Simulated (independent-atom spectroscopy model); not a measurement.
**Electron backscattering and penetration of YbSiCu**

Material: YbSiCu, density 8.322 g/cm³ (from a cell in the Crystallography Open Database). Monte Carlo simulation with 6000 electron tracks, free-atom Dirac elastic cross sections and the Joy-Luo stopping power; no straggling, secondaries or channelling.

Beam tilt 30° from the normal.

```
beam (keV)  backscatter coefficient  mean exit energy / beam energy  depth holding 99 % of tracks (nm)  median deposition depth (nm)  radius holding 90 % of exits (nm)
        25                     0.45                            0.76                               1700                           460                                890
        30                     0.46                            0.76                               2100                           620                               1200
        50                     0.44                            0.76                               5100                          1400                               2800
```

Run: 3.0 s of CPU time on 1 thread of Intel(R) Xeon(R) Processor @ 2.60GHz (shared host), peak memory 0.87 GiB.
